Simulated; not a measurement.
A starting guess for SiS₂:

```yaml
crystal:
  lattice:
    - [1.67406, 0.96652, 5.07529]
    - [-1.67406, 0.96652, 5.07529]
    - [0.00000, -1.93304, 5.07529]
  atoms:
    - { symbol: Si, position: [0.00000, 0.00000, 0.00000] }
    - { symbol: S, position: [0.25200, 0.25200, 0.25200] }
    - { symbol: S, position: [0.74800, 0.74800, 0.74800] }
```

**Question.** What pressure and largest force component does PBE in a plane-wave PAW code find here?

**Answer.** 6.2 GPa and 0.45 eV/Å.

**Question.** Cell and atoms are relaxed under the start's symmetry. What changes?

**Answer.** The volume grows by 36.0 % and the energy changes by -119 meV/atom; space group R-3m. Structure at the end of this first relaxation, on a coarse k-mesh:
```yaml
crystal:
  lattice:
    - [1.65075, 0.95306, 7.09920]
    - [-1.65075, 0.95306, 7.09920]
    - [0.00000, -1.90613, 7.09920]
  atoms:
    - { symbol: Si, position: [0.00000, 0.00000, 0.00000] }
    - { symbol: S, position: [0.27121, 0.27121, 0.27121] }
    - { symbol: S, position: [0.72879, 0.72879, 0.72879] }
```

The cell is a constructed one: a structure type filled with these elements; neither database checked (COD, Materials Project) lists it. COD files the formula under space group No. 72, 122, so this cell is another polymorph or a model. Whether it is the stable phase at ambient conditions was not checked. The cell was relaxed with PBE under the symmetry of its start; whether a distortion lowers the energy is not shown. A crystal of weakly bound layers computed without a dispersion correction: the cell and the soft elastic constants depend strongly on that.

Potentials: the later of the program's two PAW sets.
